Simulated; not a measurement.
The relaxed structure here is a generated cell of W: the first start was made by a random draw of sites in a space group, and the end was not matched to a known phase here, so it may be hypothetical. Known forms of W include space group No. 229.

One stationary structure of W. Space group P4/mmm (No. 123). The numbers are results of PBEsol (plane waves to 420 eV, PAW, scalar-relativistic), not measurements.

```cif
data_W3
_chemical_formula_sum 'W3'
_space_group_name_H-M_alt 'P4/mmm'
_space_group_IT_number 123
_space_group_name_Hall '-P 4 2'
_cell_length_a 4.25178
_cell_length_b 4.25178
_cell_length_c 3.08013
_cell_angle_alpha 90.000
_cell_angle_beta 90.000
_cell_angle_gamma 90.000
loop_
_atom_site_label
_atom_site_type_symbol
_atom_site_symmetry_multiplicity
_atom_site_Wyckoff_symbol
_atom_site_fract_x
_atom_site_fract_y
_atom_site_fract_z
_atom_site_occupancy
W1 W 1 c 0.50000 0.50000 0.00000 1
W2 W 2 e 0.00000 0.50000 0.50000 1
```

```json
{
 "volume_per_atom": "18.56 Å³",
 "density": "16.45 g/cm³",
 "band_gap": "zero (metallic)",
 "Density of states at the Fermi level": "about 0.99 states/eV/atom (0.05 eV Fermi–Dirac broadening, 11×11×15 k-mesh)",
 "shortest_distances": "W–W 2.63 Å",
 "k-mesh": "11×11×15"
}
```

No spin polarisation in the result.

The run could not lose the symmetry of its start: the end is stationary, and may be a saddle point rather than a minimum.
